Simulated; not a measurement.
BeS in space group P6_422 (No. 181; Be on 3c, S on 3d), DFT-LDA with PAW potentials. The conduction-band minimum lies on the M–K line, 10 % of the way from M, with 6 equivalent valleys. Second derivatives d²E/dk² of the lowest band at one valley (eV·Å²), along Cartesian directions:

```
direction  d²E/dk²
---------  -------
[100]        24.61
[010]        13.35
[001]        25.53
[110]        19.05
[101]        25.16
[011]        19.42
```

**Question.** Find the principal effective masses, the density-of-states mass and the conductivity mass.

**Answer.** Off-diagonal terms follow from H_xy = H[110] − (H_xx + H_yy)/2, and m*/mₑ = 7.620 eV·Å² over each eigenvalue: 0.30, 0.31, 0.57. One valley's DOS mass (m₁m₂m₃)^(1/3) = 0.38, conductivity mass 3/(Σ 1/mᵢ) = 0.36 mₑ.

**Question.** What effective density of states Nc follows at 300 K for parabolic valleys?

**Answer.** Nc = 2.509e19 × 6 × (0.38)^(3/2) ≈ 3.5e19 cm⁻³.

**Question.** With the computed static dielectric constant 10.9 (mean of the diagonal), estimate a hydrogenic donor's binding energy and radius.

**Answer.** E = 13.606 eV × 0.36/10.9² ≈ 41 meV; a = 0.529 Å × ε/m* ≈ 16 Å. Semilocal masses tend to be too small when the gap is underestimated.

The start of the workflow was typed in or built on a structure type; neither database checked (COD, Materials Project) lists it. COD files the formula under space group No. 216. Its standing as an ambient phase is unchecked. Symmetry was held in the LDA relaxation; its stability against distortions is not shown here.

Potentials: the earlier of the program's two PAW sets. The files were generated under PBE; for other functionals the program regenerates the frozen cores, and for LDA and PBEsol the local potential too.
